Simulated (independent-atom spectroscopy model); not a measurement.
Simulated ion backscattering from a thin film (Rutherford cross sections with L'Ecuyer screening, mean atomic weights, no energy loss or resonances); ideal resolution, and atoms about as light as the ion give no peak. Conditions: 2 MeV ⁴He ions, scattering angle 160°.

Problem. Which composition gives this spectrum?

```
energy (keV)  relative intensity
        1146                 4.7
        1720               100.0
        1790                82.9
```

In this model the signal per atom, relative to the largest, is 0.0567 for the peak at 1146, 0.603 for the peak at 1720, 1.00 for the peak at 1790.

A. Ce₄SiRh₁₂
B. CeSiRh₂
C. CeSi₃Rh
D. Ce₄Si₉Rh₃

Solution. B. Assignments: 1146 Si, 1720 Rh, 1790 Ce. Intensity over signal per atom gives Si 4.7/0.0567 ≈ 83, Rh 100.0/0.603 ≈ 170, Ce 82.9/1.00 ≈ 83, in the ratio 1 : 2 : 1.
